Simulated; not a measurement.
NaZnSb:
```xyz
6
Lattice="4.4709 0.0000 0.0000 0.0000 4.4709 0.0000 0.0000 0.0000 7.5001" Properties=species:S:1:pos:R:3 pbc="T T T"
Na     0.0000     2.2355     2.5696
Na     2.2355     0.0000     4.9304
Zn     2.2355     2.2355     0.0000
Zn     0.0000     0.0000     0.0000
Sb     2.2355     0.0000     1.6737
Sb     0.0000     2.2355     5.8264
```

Relaxed with PBE. Special points in fractions of this cell's reciprocal vectors: Γ (0.000, 0.000, 0.000); X (0.000, 0.500, 0.000); M (0.500, 0.500, 0.000); Z (0.000, 0.000, 0.500); R (0.000, 0.500, 0.500); A (0.500, 0.500, 0.500).

Problem. List the band energies nearest the Fermi level at these points for PBE in a plane-wave PAW code.

Solution. In eV from the Fermi level; about four levels below and three above (degenerate sets whole), none deeper than 8.9 eV; points with the same levels are listed once.

| k | below | above |
|---|---|---|
| Γ | -2.09 -2.09 -0.51 -0.38 | 0.05 0.05 0.77 |
| X | -2.23 -2.23 -0.68 -0.68 | 1.57 1.57 3.50 3.50 |
| M | -2.53 -2.53 -2.40 -2.40 | 0.86 0.86 1.25 1.25 |
| Z | -2.01 -2.01 -0.47 -0.21 -0.21 | 1.41 2.51 2.62 |
| R | -1.29 -1.29 -0.67 -0.67 | 0.65 0.65 2.58 2.58 |
| A | -2.84 -2.84 -2.59 -2.59 | 2.44 2.44 2.47 2.47 |

Space group P4/nmm. The first step of the workflow began from a Materials Project structure, measured or hypothetical; the Crystallography Open Database files this formula in space group No. 129, but the cells were not matched. Whether it is the stable phase at ambient conditions was not checked. The cell was relaxed with PBE under the symmetry of its start; of distortions, only those at the zone centre were tested. Scalar-relativistic: spin–orbit coupling is off unless named, which matters more the heavier the elements.

Potentials: the later of the program's two PAW sets.
